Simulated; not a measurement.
## All-electron single point on C

System: C in a typed cell, space group P-1, 2 atoms, 26.20 Å³ an atom.

Lattice vectors (Å):
```
 2.4600  0.0000  0.0000
-1.2300  2.1304  0.0000
 0.0000  0.0000 10.0000
```

```tsv
atom	x	y	z (fractional)
C1	0.0000	0.0000	0.5000
C2	0.3502	0.6761	0.5040
```

Method: PBE, scalar-relativistic, Gaussian nuclei, basis target 0.1 meV an atom; all-electron LAPW (development build of 0.2). Sampling: 6×6×1 Γ-centred k-points, Fermi–Dirac smearing of 0.1 eV. No spin polarisation. A denser mesh would move the values somewhat. Atoms are numbered as listed.

(1) What forces and stress does this run give?

Answers

(1) 
Forces in eV/Å:
```
C1   1.284  0.845  0.665
C2  -1.284 -0.845 -0.665
```

Stress tensor (GPa, compression positive), pressure 0.99 GPa:
```
 1.48 -0.05 -0.16
-0.05  1.56 -0.10
-0.16 -0.10 -0.08
```

Cost: the PBE single point behind this (2 atoms in its input) took 8 s of wall time on one thread (processor not recorded). Command: `dft run in.yaml --backend cpu --pin off --plain --threads 1 --events-out e.ndjson --runs-dir o`. The host was shared, so the time is rough.
